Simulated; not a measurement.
Gd:
```cif
data_Gd2
_chemical_formula_sum 'Gd2'
_space_group_name_H-M_alt 'P 1'
_space_group_IT_number 1
_cell_length_a 3.54073
_cell_length_b 3.54073
_cell_length_c 5.65879
_cell_angle_alpha 90.000
_cell_angle_beta 90.000
_cell_angle_gamma 120.000
loop_
_space_group_symop_operation_xyz
  'x, y, z'
loop_
_atom_site_label
_atom_site_type_symbol
_atom_site_fract_x
_atom_site_fract_y
_atom_site_fract_z
_atom_site_occupancy
Gd1 Gd 0.33333 0.66667 0.50000 1
Gd2 Gd 0.66667 0.33333 0.00000 1
```
Starting moments (μB, in the order of the atoms Gd Gd): 7.5 -7.5.

Relaxed with PBE+D3(BJ).

Q: Which orbitals make up the states near the Fermi level in DFT-PBE+D3(BJ) with PAW potentials?

A: Within 0.5 eV of the Fermi level: Gd 5d 65 %, Gd 4f 27 %. Projections are on Löwdin-orthogonalised atomic valence shells; empty p or d shells of many metals are not among them.

Q: Tabulate the density of states.

A: States/eV per cell of 2 atoms, in 0.25 eV bins, energy from the Fermi level.

| E (eV) | total | Gd 4f | Gd 5d | Gd 6s |
|---|---|---|---|---|
| -4.80 | 0.00 | 0.00 | 0.00 | 0.00 |
| -4.55 | 37.52 | 37.36 | 0.07 | 0.09 |
| -4.30 | 18.67 | 18.54 | 0.02 | 0.11 |
| -4.05 | 0.18 | 0.00 | 0.01 | 0.16 |
| -3.80 | 0.23 | 0.00 | 0.01 | 0.20 |
| -3.55 | 0.29 | 0.00 | 0.02 | 0.25 |
| -3.30 | 0.35 | 0.00 | 0.04 | 0.29 |
| -3.05 | 0.39 | 0.00 | 0.06 | 0.30 |
| -2.80 | 0.44 | 0.00 | 0.09 | 0.32 |
| -2.55 | 0.56 | 0.00 | 0.15 | 0.38 |
| -2.30 | 0.81 | 0.00 | 0.31 | 0.46 |
| -2.05 | 1.85 | 0.01 | 1.17 | 0.60 |
| -1.80 | 1.58 | 0.01 | 1.05 | 0.46 |
| -1.55 | 1.91 | 0.02 | 1.38 | 0.44 |
| -1.30 | 2.34 | 0.03 | 1.87 | 0.37 |
| -1.05 | 2.77 | 0.06 | 2.37 | 0.27 |
| -0.80 | 2.24 | 0.06 | 1.94 | 0.17 |
| -0.55 | 2.09 | 0.08 | 1.79 | 0.15 |
| -0.30 | 4.16 | 0.44 | 3.41 | 0.19 |
| -0.05 | 2.36 | 0.36 | 1.80 | 0.09 |
| 0.20 | 4.45 | 1.31 | 2.73 | 0.21 |
| 0.45 | 5.04 | 3.13 | 1.60 | 0.17 |
| 0.70 | 34.40 | 31.87 | 2.10 | 0.13 |
| 0.95 | 17.96 | 15.24 | 2.41 | 0.14 |
| 1.20 | 2.54 | 0.91 | 1.48 | 0.07 |
| 1.45 | 3.80 | 0.75 | 2.72 | 0.18 |
| 1.70 | 3.57 | 0.45 | 2.77 | 0.16 |
| 1.95 | 4.13 | 0.35 | 3.30 | 0.21 |
| 2.20 | 3.54 | 0.19 | 2.90 | 0.21 |
| 2.45 | 4.03 | 0.15 | 3.40 | 0.23 |
| 2.70 | 2.57 | 0.08 | 2.21 | 0.09 |
| 2.95 | 2.49 | 0.08 | 2.24 | 0.06 |
| 3.20 | 1.18 | 0.03 | 1.06 | 0.03 |
| 3.45 | 1.20 | 0.03 | 1.12 | 0.02 |
| 3.70 | 1.37 | 0.03 | 1.27 | 0.02 |
| 3.95 | 1.38 | 0.02 | 1.29 | 0.02 |
| 4.20 | 1.38 | 0.02 | 1.29 | 0.03 |
| 4.45 | 1.44 | 0.02 | 1.33 | 0.04 |
| 4.70 | 1.54 | 0.02 | 1.40 | 0.06 |

Space group P6_3/mmc (hcp (Mg type)). The PBE+D3(BJ) relaxation kept the symmetry of its start, as lowered by the spin order. The final state is antiferromagnetic, chosen from 5 collinear starts compared on coarse meshes (ties went to the first, and starts can fall back to one state), not a proven ground state. Textbook magnetic order: ferromagnetic. Caveat: open 4f shells can settle in a state that is not the lowest. No Hubbard U is applied. The pairwise dispersion correction was not fitted to metals. Scalar-relativistic: spin–orbit coupling is off unless named, which matters more the heavier the elements.

Potentials: the later of the program's two PAW sets.
